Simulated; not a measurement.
CmAs (CrB-type structure)

The computed numbers are results of PBE, scalar-relativistic (collinear spin) in a plane-wave PAW code at 420 eV, Γ-centred 10×10×8 mesh, 0.05 eV Gaussian smearing; PAW files: the program's generated set soft_2.

```
Cm As
1.0
     1.96726   -5.67784    0.00000
     1.96726    5.67784    0.00000
     0.00000    0.00000    4.45918
Cm As
2 2
Direct
  0.87554 0.12446 0.25000
  0.12446 0.87554 0.75000
  0.61755 0.38245 0.25000
  0.38245 0.61755 0.75000
```

The start was a prototype's sites filled with these elements. The Crystallography Open Database lists the compound in space group Fm-3m (rock salt), so this is a trial structure.

Magnetic state: ferromagnetic, site spin moments Cm 6.69; As -0.09 μB.

Which orbitals carry the states at the Fermi level, and how many states are there?

Within 0.1 eV of it: Cm 6d 50 %, As 4p 30 %, Cm 5f 15 % (shares among the projected shells). The density of states at the Fermi level is about 0.43 states/eV per cell, averaged over 0.3 eV.

Density of states (tetrahedra, averaged over 0.4 eV; states/eV per cell of 4 atoms; energy in eV from the Fermi level):

```
E (eV)   DOS
 -5.25   0.1
 -4.85   0.6
 -4.45   1.4
 -4.05   2.6
 -3.65   4.3
 -3.25  18.4
 -2.85  17.4
 -2.45   4.0
 -2.05   4.4
 -1.65   4.3
 -1.25   3.8
 -0.85   2.2
 -0.45   1.2
 -0.05   0.5
  0.35   4.7
  0.75  21.2
  1.15  11.5
  1.55   2.7
  1.95   2.6
  2.35   3.0
  2.75   3.4
  3.15   2.9
  3.55   3.5
  3.95   3.8
```

Formal charges Cm³⁺, As³⁻ leave Cm³⁺ with an open 5f⁷ shell. The run still finds no gap: within 0.1 eV of the Fermi level the projected states are 50 % Cm 6d, 30 % As 4p, 15 % Cm 5f.

Hund's first rule gives Cm³⁺ with 7 f electrons 7 unpaired spins, a spin moment of 7 μB; the run has 6.69 μB on Cm (atomic spheres) and 7.19 f electrons on orthogonalised orbitals. The moment is close to the ion's, so in this run the shell is localised and nearly fully polarised.

Semilocal functionals without a Hubbard U often give a metal, as here, for f-electron compounds that are insulators. For elements this heavy, spin–orbit coupling would shift levels and gaps; it isn't included here. The run wasn't fully tested for a lower electronic state. Site moments are of spin, integrated over atomic spheres.

Time and hardware: the run behind this (4 atoms in its input, 2 SCF iterations) took 5.4 min of wall time on 2 threads (processor not recorded). The command was `dft run input.yaml --threads 2 --pin off --max-ram 2662MiB --backend cpu --events-out ev --progress --plain --runs-dir out`. The program was a development build.
